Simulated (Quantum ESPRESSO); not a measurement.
# Kohn-Sham bands of ZnO (zinc blende)

```
CELL_PARAMETERS angstrom
      0.00000     2.27926     2.27926
      2.27926     0.00000     2.27926
      2.27926     2.27926     0.00000
ATOMIC_POSITIONS crystal
  Zn 0.00000 0.00000 0.00000
  O  0.25000 0.25000 0.25000
```

Cell from Materials Project (mp-1986), symmetrised, no further relaxation. COD (Crystallography Open Database) has the formula in 2 space groups, this one among them (matched by group alone). Level: PBEsol, no spin polarisation, no spin-orbit coupling; pw.x of Quantum ESPRESSO at 68 Ry with PseudoDojo potentials, 12×12×12 k-points, Wannier90. Density: 12×12×12 mesh, Gaussian smearing 0.01 Ry.

Energies are relative to the valence-band maximum; weights are on the orthonormalised atomic waves of the pseudopotential files, averaged over the group. 26 electrons a cell are treated as valence.

Question: Into which isolated groups do the bands fall, where do they lie and what are they made of?

Answer: 
```tsv
bands	from (eV)	to (eV)	filling	weight on atomic waves
1	-123.22	-123.22	filled	Zn 3s 100 %
2–4	-77.54	-77.53	filled	Zn 3p 100 %
5	-17.98	-17.04	filled	O 2s 88 %, Zn 4s 9 %
6–13	-6.30	0.00	filled	Zn 3d 62 %, O 2p 33 %
14	0.65	7.32	empty	Zn 4s 42 %, O 2p 16 %, O 2s 6 %
```

The Kohn-Sham gap over both meshes and the path is 0.65 eV.
